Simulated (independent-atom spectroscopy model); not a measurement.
# X-ray reflectivity of SiO₂ / MgO

Model calculation of the specular X-ray reflectivity by Parratt recursion with Névot-Croce roughness and Henke factors; no beam divergence or background; θ is the grazing angle of incidence, not 2θ. Photon energy 8047.8 eV; layers from the top.

```
layer  density (g/cm³)  thickness (nm)  roughness of its top (nm)
 SiO₂              2.1            2.49                       0.67
  MgO             3.58       substrate                       0.63
```

(θ (°), log₁₀ R): (0.100, 0.00), (0.150, -0.01), (0.200, -0.01), (0.250, -0.02), (0.300, -0.80), (0.350, -1.39), (0.400, -1.81), (0.450, -2.16), (0.500, -2.49), (0.550, -2.79), (0.600, -3.10), (0.650, -3.41), (0.700, -3.74), (0.750, -4.09), (0.800, -4.49), (0.850, -4.92), (0.900, -5.27), (0.950, -5.30), (1.000, -5.14), (1.050, -5.00), (1.100, -4.91), (1.150, -4.87), (1.200, -4.85), (1.250, -4.85), (1.300, -4.87), (1.350, -4.91), (1.400, -4.96), (1.450, -5.01), (1.500, -5.08), (1.550, -5.16), (1.600, -5.24), (1.650, -5.34), (1.700, -5.44), (1.750, -5.54), (1.800, -5.66), (1.850, -5.78), (1.900, -5.91), (1.950, -6.05), (2.000, -6.19), (2.050, -6.35), (2.100, -6.51), (2.150, -6.69), (2.200, -6.87), (2.250, -7.07), (2.300, -7.29), (2.350, -7.52), (2.400, -7.78), (2.450, -8.08), (2.500, -8.43), (2.550, -8.86)

The reflectivity stays below one half from 0.3° on. Away from its ends the grid shows 1 minimum deeper than 0.02 in log₁₀ R, and log₁₀ R is -8.9 at 2.55°.
